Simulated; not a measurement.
Here is the system:

La$_{2}$SeO$_{2}$:
```
CELL_PARAMETERS angstrom
      4.10078     0.00000     0.00000
     -2.05039     3.55138     0.00000
      0.00000     0.00000     7.18617
ATOMIC_POSITIONS crystal
  La 0.33333 0.66667 0.28846
  La 0.66667 0.33333 0.71154
  O  0.33333 0.66667 0.62393
  O  0.66667 0.33333 0.37607
  Se 0.00000 0.00000 0.00000
```

This is the PBE-relaxed structure.

**Question.** All from PBE (plane waves, PAW), unless another level is named. Estimate the electron effective mass.

**Answer.** 0.90, 0.90, 0.97 mₑ (principal values).

**Question.** Next, the band gap?

**Answer.** 2.41 eV (indirect).

**Question.** Next, the smallest direct gap on the standard path?

**Answer.** 2.52 eV.

**Question.** What about the weight of the conduction-edge state by species (Voronoi cells)?

**Answer.** La 58 %, O 30 %, Se 12 %.

**Question.** Next, the valence-band maximum?

**Answer.** at A.

Space group P-3m1. The workflow started from an entry of the Crystallography Open Database (COD). Its standing as an ambient phase is unchecked. Symmetry was held in the PBE relaxation; its stability against distortions is not shown here. Spin–orbit coupling is left out wherever it is not named.

Potentials: the later of the program's two PAW sets.
